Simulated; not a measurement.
SnO$_{2}$:
```cif
data_O4Sn2
_chemical_formula_sum 'Sn2 O4'
_space_group_name_H-M_alt 'P42/mnm'
_space_group_IT_number 136
_space_group_name_Hall '-P 4n 2n'
_cell_length_a 4.72016
_cell_length_b 4.72016
_cell_length_c 3.18872
_cell_angle_alpha 90.000
_cell_angle_beta 90.000
_cell_angle_gamma 90.000
loop_
_atom_site_label
_atom_site_type_symbol
_atom_site_symmetry_multiplicity
_atom_site_Wyckoff_symbol
_atom_site_fract_x
_atom_site_fract_y
_atom_site_fract_z
_atom_site_occupancy
Sn1 Sn 2 a 0.00000 0.00000 0.00000 1
O1 O 4 f 0.30607 0.30607 0.00000 1
```

Relaxed at zero pressure with LDA (plane waves, PAW).

**Question.** The volume is lowered by 9 % and shape and atoms relax at that volume. What pressure results, and how do the axes share the change?

**Answer.** 24.3 GPa; a -3.8 %, b -3.8 %, c -1.7 %; the energy rises by 74 meV/atom.

**Question.** The gap sampled on the k-mesh is 1.18 eV before. And after?

**Answer.** 2.30 eV.

**Question.** Give the new structure.

**Answer.** 
Space group P4₂/mnm (No. 136); a = 4.5426 Å, b = 4.5426 Å, c = 3.1330 Å, α = 90.00°, β = 90.00°, γ = 90.00°

```
atom  site  symmetry       x       y       z
----  ----  --------  ------  ------  ------
Sn      2a      m.mm  0.0000  0.0000  0.0000
O       4f      m.2m  0.3053  0.3053  0.0000
```

The rutile phase is kept because symmetry was held; no other phase was compared at this pressure. Under compression, rutile SnO$_{2}$ is known to distort to the orthorhombic CaCl$_{2}$ type, which this run could not reach.

Space group P4_2/mnm (rutile). Symmetry was held in the LDA relaxation; phonons on a q-mesh show no instability at zero pressure, and were not computed for the compressed cell. Scalar-relativistic: spin–orbit coupling is off unless named, which matters more the heavier the elements.

Potentials: the earlier of the program's two PAW sets. The files were generated under PBE; for other functionals the program regenerates the frozen cores, and for LDA and PBEsol the local potential too.
